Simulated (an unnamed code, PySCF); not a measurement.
Question: A design asks for dipole moment 3.1 to 4.9 D (M06-2X/def2-TZVPD, PySCF); atomisation energy De 280 to 410 kJ/mol (CCSD(T)/CBS(def2-TZVPPD,def2-QZVPPD), the unnamed code). Which of the computed substances qualify?

Answer: This is not unique; one that fits is 

```tsv
substance	dipole moment	atomisation energy De	conditions
BrPb (SMILES [Br][Pb], multiplicity 2)	4.15 D	328.5 kJ/mol	gas phase, geometry B3LYP-D3(BJ)/def2-TZVP; geometry B3LYP-D3(BJ)/def2-TZVP (unnamed code). Frozen core, no spin-orbit coupling
```

Stability and synthesis are not judged here.
